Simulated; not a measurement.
# Is this Si5Ge stable against decomposition?

All numbers below come from DFT PBE, scalar-relativistic, plane waves, PAW. Settings: cutoff 420 eV, Γ-centred meshes spaced at most about 0.3 Å⁻¹, and about 0.25 Å⁻¹ or finer for metals (2π included), Gaussian smearing. No spin polarisation.

Formation energies are uncorrected and refer to the elements' standard structures at the same level.

These are static total energies at zero pressure.

The competitors are the elements and 3 reference phases of this chemical system (from databases or known types: Si7Ge, SiGe, SiGe2), relaxed at the same level; other known phases may be missing.

The candidate was reached from: Si and Ge ordered on hcp sites.

Space group P-6m2 (No. 187). a = 2.760 Å, b = 2.760 Å, c = 13.958 Å, α = 90.00°, β = 90.00°, γ = 120.00°
| atom | site | symmetry | x | y | z |
| --- | --- | --- | --- | --- | --- |
| Si | 2g | 3m. | 0.0000 | 0.0000 | 0.8416 |
| Si | 1c | -6m2 | 0.3333 | 0.6667 | 0.0000 |
| Si | 2h | 3m. | 0.3333 | 0.6667 | 0.3162 |
| Ge | 1b | -6m2 | 0.0000 | 0.0000 | 0.5000 |

Question: Is it stable, and against what?

Answer: Not stable. Its formation energy is 0.506 eV/atom. The lowest competing mixture at this composition is this:

| phase | space group | source | share of atoms | ΔE_f (eV/atom) |
| --- | --- | --- | --- | --- |
| Si | - | element | 0.8333 | -0.0007 |
| Ge | - | element | 0.1667 | -0.0032 |

The lowest database cells of Si (-0.0007) and Ge (-0.0032) lie slightly below the reference, hence the non-zero entries.

The mixture lies at -0.001 eV/atom, and the candidate lies 0.51 eV/atom above it. The candidate matches no cell in the subsets of the Crystallography Open Database and the Materials Project at hand. The margin is far too high for a likely synthesis.
